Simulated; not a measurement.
LiV$_{2}$O$_{5}$:
```
LiV2O5
1.0
    3.56646     0.00000     0.00000
    0.00000    11.21885     0.00000
    0.00000     0.00000     4.54365
Li V O
2 4 10
Direct
  0.00000   0.50000   0.76939
  0.50000   0.00000   0.23061
  0.50000   0.65202   0.38126
  0.50000   0.34798   0.38126
  0.00000   0.84798   0.61874
  0.00000   0.15202   0.61874
  0.50000   0.63597   0.03123
  0.50000   0.36403   0.03123
  0.00000   0.86403   0.96877
  0.00000   0.13597   0.96877
  0.00000   0.00000   0.48360
  0.50000   0.50000   0.51640
  0.50000   0.82346   0.48383
  0.50000   0.17654   0.48383
  0.00000   0.67654   0.51617
  0.00000   0.32346   0.51617
```
The run started spin-polarised and ended ferromagnetic.

Relaxed with r²SCAN+D4. Special points in fractions of this cell's reciprocal vectors: Γ (0.000, 0.000, 0.000); X (0.500, 0.000, 0.000); S (0.500, 0.500, 0.000); Y (0.000, 0.500, 0.000); Z (0.000, 0.000, 0.500); U (0.500, 0.000, 0.500); R (0.500, 0.500, 0.500); T (0.000, 0.500, 0.500).

### Question
List the band energies nearest the valence-band maximum at these points for r²SCAN+D4 in a plane-wave PAW code.

### Answer
In eV from the valence-band maximum; about four levels below and three above (degenerate sets whole), none deeper than 8.9 eV; points with the same levels are listed once.

```csv
k,below,above
Γ ↑,-3.25 -2.98 -0.96 -0.78,0.43 0.51 1.29
X ↑,-3.19 -3.19 -0.04 -0.04,0.50 0.50 1.46 1.46
S ↑,-3.09 -3.09 0.00 0.00,0.47 0.47 1.39 1.39
Y ↑,-3.29 -3.29 -0.86 -0.86,0.47 0.47 1.46 1.46
Z ↑,-2.93 -2.91 -0.89 -0.78,0.40 0.45 1.37
U ↑,-2.88 -2.88 -0.03 -0.03,0.54 0.54 1.33 1.33
R ↑,-2.85 -2.85 -0.02 -0.02,0.54 0.54 1.37 1.37
T ↑,-3.00 -3.00 -0.83 -0.83,0.42 0.42 1.45 1.45
Γ ↓,-3.70 -3.47 -3.28 -2.99,0.68 1.08 1.60
X ↓,-3.64 -3.64 -3.27 -3.27,1.44 1.44 1.60 1.60
S ↓,-3.64 -3.64 -3.18 -3.18,1.52 1.52 1.57 1.57
Y ↓,-3.38 -3.38 -3.28 -3.28,0.86 0.86 1.81 1.81
Z ↓,-3.22 -3.20 -3.00 -2.90,0.74 1.09 1.73
U ↓,-3.00 -3.00 -2.94 -2.94,1.45 1.45 1.66 1.66
R ↓,-2.94 -2.94 -2.91 -2.91,1.45 1.45 1.65 1.65
T ↓,-3.11 -3.11 -3.07 -3.07,0.90 0.90 1.84 1.84
```

Space group Pmmn. The first step of the workflow began from a Materials Project structure, measured or hypothetical; the Crystallography Open Database copy checked does not list it. COD files the formula under space group No. 62, 63, so this cell is another polymorph or a model. Its standing as an ambient phase is unchecked. Symmetry was held in the r²SCAN+D4 relaxation; whether a distortion lowers the energy is not shown. Magnetic state: ferromagnetic, chosen from 3 collinear starts compared on coarse meshes (ties went to the first, and starts can fall back to one state), not a proven ground state. Other orbital occupations within this spin state were not tried. No Hubbard U is applied. Point labels follow the axes of the cell as printed.

Potentials: the later of the program's two PAW sets.
